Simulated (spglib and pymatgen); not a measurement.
Space group R-3c, hexagonal axes (No. 167); a = 5.2043 Å, b = 5.2043 Å, c = 14.7225 Å, α = 90.00°, β = 90.00°, γ = 120.00°

| atom | site | symmetry | x | y | z |
|---|---|---|---|---|---|
| In | 6b | -3. | 0.0000 | 0.0000 | 0.0000 |
| F | 18e | .2 | 0.3543 | 0.3543 | 0.7500 |

Problem. Expand the sites to the full conventional cell.

Solution. 24 atoms, in fractional coordinates:

```json
[
 {"atom": "In", "x": "0.0000", "y": "0.0000", "z": "0.0000"},
 {"atom": "In", "x": "0.0000", "y": "0.0000", "z": "0.5000"},
 {"atom": "In", "x": "0.3333", "y": "0.6667", "z": "0.1667"},
 {"atom": "In", "x": "0.3333", "y": "0.6667", "z": "0.6667"},
 {"atom": "In", "x": "0.6667", "y": "0.3333", "z": "0.3333"},
 {"atom": "In", "x": "0.6667", "y": "0.3333", "z": "0.8333"},
 {"atom": "F", "x": "0.0000", "y": "0.3543", "z": "0.2500"},
 {"atom": "F", "x": "0.0000", "y": "0.6457", "z": "0.7500"},
 {"atom": "F", "x": "0.0210", "y": "0.3333", "z": "0.5833"},
 {"atom": "F", "x": "0.0210", "y": "0.6876", "z": "0.0833"},
 {"atom": "F", "x": "0.3124", "y": "0.3333", "z": "0.0833"},
 {"atom": "F", "x": "0.3124", "y": "0.9790", "z": "0.5833"},
 {"atom": "F", "x": "0.3333", "y": "0.0210", "z": "0.9167"},
 {"atom": "F", "x": "0.3333", "y": "0.3124", "z": "0.4167"},
 {"atom": "F", "x": "0.3543", "y": "0.0000", "z": "0.2500"},
 {"atom": "F", "x": "0.3543", "y": "0.3543", "z": "0.7500"},
 {"atom": "F", "x": "0.6457", "y": "0.0000", "z": "0.7500"},
 {"atom": "F", "x": "0.6457", "y": "0.6457", "z": "0.2500"},
 {"atom": "F", "x": "0.6667", "y": "0.6876", "z": "0.5833"},
 {"atom": "F", "x": "0.6667", "y": "0.9790", "z": "0.0833"},
 {"atom": "F", "x": "0.6876", "y": "0.0210", "z": "0.4167"},
 {"atom": "F", "x": "0.6876", "y": "0.6667", "z": "0.9167"},
 {"atom": "F", "x": "0.9790", "y": "0.3124", "z": "0.9167"},
 {"atom": "F", "x": "0.9790", "y": "0.6667", "z": "0.4167"}
]
```

Coordinates from mp-6949 of the Materials Project (computed, not measured). Worked out with spglib and pymatgen to 0.01 Å.
